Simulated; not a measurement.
SrF2 (fluorite, space group No. 225) under volume change, r²SCAN (plane waves, PAW), scaled uniformly.

```
V (Å³/atom)  E − E(relaxed) (meV/atom)     P (GPa)  gap on the k-mesh (eV)
-----------  -------------------------  ----------  ----------------------
14.722                      (withheld)  (withheld)              (withheld)
15.208                            15.2        5.32                    7.95
15.693                      (withheld)  (withheld)              (withheld)
16.178                             0.0        0.01                    7.60
16.664                             3.2       -2.04                    7.44
17.149                            12.1       -3.78                    7.29
17.634                            25.8       -5.24                    7.14
```

Problem. What belongs in the gaps?

Solution. 
- 14.722, E − E(relaxed) (meV/atom): 36.4
- 14.722, P (GPa): 8.73
- 14.722, gap on the k-mesh (eV): 8.14
- 15.693, E − E(relaxed) (meV/atom): 3.6
- 15.693, P (GPa): 2.44
- 15.693, gap on the k-mesh (eV): 7.77

Problem. What does a third-order Birch–Murnaghan fit give for V₀, B₀ and B′?

Solution. V₀ = 16.18 Å³/atom, B₀ = 74.3 GPa, B′ = 4.6.

Problem. How does the gap respond to pressure near equilibrium?

Solution. dE_g/d ln V ≈ -5.5 eV, so dE_g/dP = −(dE_g/d ln V)/B₀ ≈ 74 meV/GPa (for the gap sampled on this mesh).

Space group Fm-3m (fluorite). The cell was relaxed with r²SCAN under the symmetry of its start; phonons on a q-mesh show no instability. Scalar-relativistic: spin–orbit coupling is off unless named, which matters more the heavier the elements.

Potentials: the later of the program's two PAW sets.
